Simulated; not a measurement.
**Calculated with an electronic-structure code: Ca$_{2}$Lu, settings compared**

Run with:

```bash
dft run input.yaml --threads 1 --pin off --max-ram 2560MiB --backend cpu --events-out ev --progress --plain --runs-dir out
```

The input file (plane waves):

```yaml
crystal:
  lattice:
    - [2.447074, 4.238454, 0.0]
    - [-2.447074, 4.238454, 0.0]
    - [0.0, 0.0, 7.035403]
  atoms:
    - { symbol: Lu, position: [0.0, 0.0, 0.0] }
    - { symbol: Ca, position: [0.3333, 0.3334, 0.5] }
    - { symbol: Ca, position: [0.6666, 0.6667, 0.5] }
  symmetry: { tolerance: 0.0003 }
kpoints:
  mp_grid: { grid: [4, 4, 3], shift: [0, 0, 0] }
magnetization:
  spin_polarized: false
scf:
  occupations: { method: fermi_dirac }
hamiltonian:
  pseudopotentials: { kind: paw }
  xc: r2scan
basis:
  ecutwfc: 500
output:
  forces: true
  stress: true
  eigenvalues: true
```

Origin of the cell: a known structure type with other elements, at an estimated volume, so it need not be a known compound.

The smearing width isn't typed, so it takes its default of 0.1 eV.

Output of this run (shortened):

```
Warning: the atoms were moved onto the symmetric positions of the space group found under crystal.symmetry.tolerance 3.0e-4 (fractional; no operation is sought that the atoms, as they stand i […]
Pseudopotentials: kind: paw
Pseudopotential: Lu, paw, valence charge 25, recommended cutoff 500 eV (meta_gga), Lu.paw
Pseudopotential: Ca, paw, valence charge 10, recommended cutoff 500 eV (meta_gga), Ca.paw
Functional definition: r2SCAN
  exchange = r2scan_x(k0 = k0, k1 = k1, a1 = a1)
  correlation = r2scan_c
Crystal: 3 atoms, lattice volume = 145.940 Å³
Basis set: ecut = 500 eV, 3667 PW (Γ), exchange–correlation on 144×144×216 points (64 copies of the dense FFT grid, shifted against one another)
Bands: 27, of which v1, the nominal top of the filled ones, is band 23 counted from 1 (22 counted from 0)
Symmetry: 24 space group operations
[… 8 lines left out …]
Initial density: superposition of atomic densities (neutral atoms: chi_scale 0, normalization atom), corrected by the library's trained network
Functional: x = r2scan, c = r2scan; τ floored in thin density (d = 2e-4 eV/Å³)
SCF iter   1: F=—  HF=-18382.311301 eV  Δρ=1.11e-2  dr2=9.80e-1  dr2_τ=1.18e-2
SCF iter   2: F=—  HF=-18382.331312 eV  Δρ=5.61e-3  dr2=2.23e-1  dr2_τ=6.26e-3
SCF iter   3: F=—  HF=-18382.317615 eV  Δρ=3.22e-3  dr2=7.41e-2  dr2_τ=1.62e-3
SCF iter   4: F=—  HF=-18382.307388 eV  Δρ=1.90e-3  dr2=1.03e-2  dr2_τ=2.77e-4
SCF iter   5: F=—  HF=-18382.306424 eV  Δρ=6.85e-4  dr2=3.50e-3  dr2_τ=7.63e-5
SCF iter   6: F=—  HF=-18382.306430 eV  Δρ=4.14e-4  dr2=1.38e-3  dr2_τ=1.92e-5
SCF iter   7: F=—  HF=-18382.306244 eV  Δρ=8.08e-5  dr2=2.82e-5  dr2_τ=1.39e-6
SCF iter   8: F=—  HF=-18382.306415 eV  Δρ=3.65e-5  dr2=3.85e-6  dr2_τ=1.71e-7
SCF iter   9: F=—  HF=-18382.306416 eV  Δρ=1.55e-5  dr2=4.29e-7  dr2_τ=4.12e-8
SCF iter  10: F=-18382.306416 eV  HF=-18382.306416 eV  Δρ=4.33e-6  dr2=2.79e-8  dr2_τ=1.81e-9
SCF 1 converged in 10 iterations: F = -18382.306416 eV  dr2 = 2.79e-8
SCF converged after 10 iterations
Free energy (F): -18382.306416 eV
Harris-Foulkes:  -18382.306416 eV  (|F-HF|=5.34e-9)
Internal energy: -18382.128938 eV  (E = F + TS)
E sigma→0 (E₀):  -18382.217677 eV
Entropy (-TS):   -0.177478 eV (-59.159 meV/atom)
Fermi energy:    5.083573 eV
--- Per-component energies (eV) ---
  E_band       = -654.878751
  E_kinetic    = 960.290146
  E_local      = -10433.327021  (includes V_loc(G=0)·N_el)
  E_nonlocal   = 698.699641
  E_hartree    = 4251.868884
  E_xc         = -478.364886
  E_vxc        = -666.698707  (∫ρ·V_xc dr)
  E_paw        = -9110.071272  (= ΣΔE_a)
  E_vpaw       = 243.448746  (= ΣTr[D̂ρ^β])
  E_aug_tail   = 0.000005  (compensation charges beyond the density's cutoff)
  E_vtau       = 38.985271  (kinetic-family band-sum trace: ∫τ·v_τ [+ j·A + Jᵃ·Aᵃ] dr)
  E_ewald      = -4271.460628
  E_core_change = 0.236192  (= ΣΔE_core)
  E_smearing   = -0.177478  (= −TS)
  Σ components = -18382.306416   (vs F -18382.306416, Δ=0.00e0)
--- Forces (eV/Å), atoms counted from 1 ---
  atom   1  Lu    -0.000000    -0.000000     0.000000
  atom   2  Ca     0.000000    -0.000000     0.000000
  atom   3  Ca     0.000000     0.000000     0.000000
  max |Σ_I F_I| component: 1.85e-17 eV/Å
--- Stress (GPa, compression-positive) ---
        0.773240       0.000000       0.000000
        0.000000       0.773240       0.000000
        0.000000       0.000000      -8.924433
  P = ⅓ Tr σ = -2.4593 GPa (-24.593 kbar)
```

The same input was run again with these changes:

1. `kpoints.mp_grid.grid` [4, 4, 3] → [2, 2, 2]
2. `scf.mixing.algorithm` default → broyden; `scf.mixing.beta` default → 0.5
3. `basis.xc_grid` default → 4; `scf.n_extra_bands` default → 8
4. `crystal.lattice` scaled; `scf.max_iter` default → 100

| run | end | SCF iterations | P (GPa) | max force component (eV/Å) | moment (μB) | ΔE(σ→0) (meV/atom) |
| --- | --- | --- | --- | --- | --- | --- |
| base | converged | 10 | -2.46 | 0.000 | – | 0 |
| 1 | converged | 10 | -2.20 | 0.000 | – | -136.71 |
| 2 | converged | 13 | -2.46 | 0.000 | – | 0.00 |
| 3 | converged | 10 | -2.46 | 0.000 | – | 0.00 |
| 4 | converged | 10 | 75.53 | 0.000 | – | – |

Energies are compared only where functional, datasets, charge and starting cell are the same.

Not properties of the system: run 1 (too coarse or loose: `kpoints.mp_grid.grid` = [2, 2, 2]), run 4 (a lattice far too small).

Caveats of the base run: no moments, though an odd count or open d shells may carry them; no spin-orbit coupling, though heavy elements are present; the k mesh is coarse if the cell is a metal.

Time of the base run: 7.6 s on 1 thread of Arm Neoverse V1, on a shared host, peak memory 0.65 GiB, from the program's own first density.
